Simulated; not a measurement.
How far is this InGaO from the hull?

Theory: DFT PBE, scalar-relativistic, plane waves, PAW. All cells share a 420 eV cutoff and Γ-centred k meshes spaced at most about 0.3 Å⁻¹ (about 0.25 or finer for metals, 2π included). No spin polarisation.

Formation energies are uncorrected and refer to the elements' standard structures at the same level (O₂ as a molecule).

These are static total energies at zero pressure.

The competitors are the elements and 11 reference phases of this chemical system (from databases or known types, among them Ga2O, Ga2O3, GaO, In2O, In2O3, In3Ga, InGa, InGa3), relaxed at the same level; other known phases may be missing.

The candidate was reached from: TbCoC type (Pmmm).

```cif
data_structure
_symmetry_space_group_name_H-M 'Pmmm'
_symmetry_Int_Tables_number 47
_cell_length_a 3.5079
_cell_length_b 3.8682
_cell_length_c 4.6564
_cell_angle_alpha 90.000
_cell_angle_beta 90.000
_cell_angle_gamma 90.000
_cell_volume 63.18
loop_
_atom_site_label
_atom_site_type_symbol
_atom_site_symmetry_multiplicity
_atom_site_Wyckoff_symbol
_atom_site_fract_x
_atom_site_fract_y
_atom_site_fract_z
_atom_site_occupancy
In1 In 1 a 0.00000 0.00000 0.00000 1
Ga1 Ga 1 h 0.50000 0.50000 0.50000 1
O1 O 1 d 0.50000 0.00000 0.50000 1
```

The lowest competing mixture at this composition:

```tsv
phase	space group	source	share of atoms	ΔE_f (eV/atom)
In	-	element	0.3333	-0.0017
Ga	-	element	0.1111	-0.0013
Ga2O3	C2/m (No. 12)	Materials Project	0.5556	-1.823
```

The lowest database cells of In (-0.0017) and Ga (-0.0013) lie slightly below the reference, hence the non-zero entries.

Question: What are the hull's energy here, the candidate's formation energy and its margin?

Answer: The hull lies at -1.014 eV/atom, the weighted sum of the last column. The candidate has -0.401 eV/atom, which is 0.61 eV/atom above it. The candidate matches no cell in the subsets of the Crystallography Open Database and the Materials Project at hand. The margin is far too high for a likely synthesis.
